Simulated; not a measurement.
An input:

Input:
```yaml
crystal:
  lattice:
    - [3.135062235, 0.0, 0.0]
    - [-1.5675311175, 2.715043538, 0.0]
    - [0.0, 0.0, 5.1506816878]
  atoms:
    - { symbol: Al, position: [0.3333333333, 0.6666666667, 0.5042183583] }
    - { symbol: Zn, position: [0.6666666667, 0.3333333333, 0.9876964303] }
    - { symbol: O, position: [0.3333333333, 0.6666666667, 0.1521578662] }
    - { symbol: N, position: [0.6666666667, 0.3333333333, 0.6059173452] }
kpoints:
  mp_grid: { grid: [10, 10, 6] }
hamiltonian:
  xc: r2scan
  pseudopotentials: { paw: { folder: ./paw }, kind: paw }
scf:
  occupations: { method: gaussian, width: 0.01 }
relax:
  f_tol: 0.002
  max_steps: 60
  cell: { stress_tol: 0.03 }
output: { eigenvalues: true }
```

Problem. How many symmetry operations and irreducible k-points will the run report?

Solution. 6 operations, 72 of 600 k-points.

Problem. With a cutoff of 500 eV, how many plane waves at Γ?

Solution. 1099.

It took very roughly 16 core-seconds on shared server cores.

Space group P3m1. The start of the workflow was typed in or built on a structure type; neither database checked (COD, Materials Project) lists it. Its standing as an ambient phase is unchecked. The cell was relaxed with r²SCAN under the symmetry of its start; its stability against distortions is not shown here.

Potentials: the earlier of the program's two PAW sets. The files were generated under PBE; for other functionals the program regenerates the frozen cores, and for LDA and PBEsol the local potential too.

The program is a plane-wave DFT code.
